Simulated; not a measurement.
K₂MgH₄ in space group I4/mmm (No. 139; K on 4e, Mg on 2a, H on 4c, H on 4e) at seven volumes, r²SCAN in a plane-wave PAW code, shape and atoms relaxed at each. One row is withheld.

| V (Å³/atom) | P (GPa) | gap on the k-mesh (eV) |
|---|---|---|
| 14.143 | 2.82 | 4.25 |
| 14.610 | 1.72 | 4.17 |
| 15.076 | 0.79 | 4.10 |
| 15.542 | 0.00 | 4.04 |
| 16.008 | -0.67 | 3.98 |
| 16.475 | ? | ? |
| 16.941 | -1.64 | 3.85 |

Problem. Fit the shown pressures and predict the withheld one.

Solution. P = (3/2)B₀(x^(7/2) − x^(5/2))[1 + (3/4)(B′ − 4)(x − 1)] with x = (V₀/V)^(2/3). Least squares on the six rows gives V₀ = 15.543 Å³/atom, B₀ = 23.7 GPa, B′ = 4.97. At V = 16.475, x = 0.9619 and P = -1.19 GPa. The run itself gave -1.22 GPa.

Problem. Do the same for the gap.

Solution. A parabola in y = ln(V/V₀) gives E_g = 4.04 + (-2.2)y + (0)y² eV; at y = 0.0582 that is 3.91 eV. The run gave 3.92 eV.

The workflow started from a Materials Project entry (that database holds measured and hypothetical structures alike); the Crystallography Open Database files this formula in space group No. 139, but the cells were not matched. Whether it is the stable phase at ambient conditions was not checked. Symmetry was held in the r²SCAN relaxation; whether a distortion lowers the energy is not shown.

Potentials: the later of the program's two PAW sets.
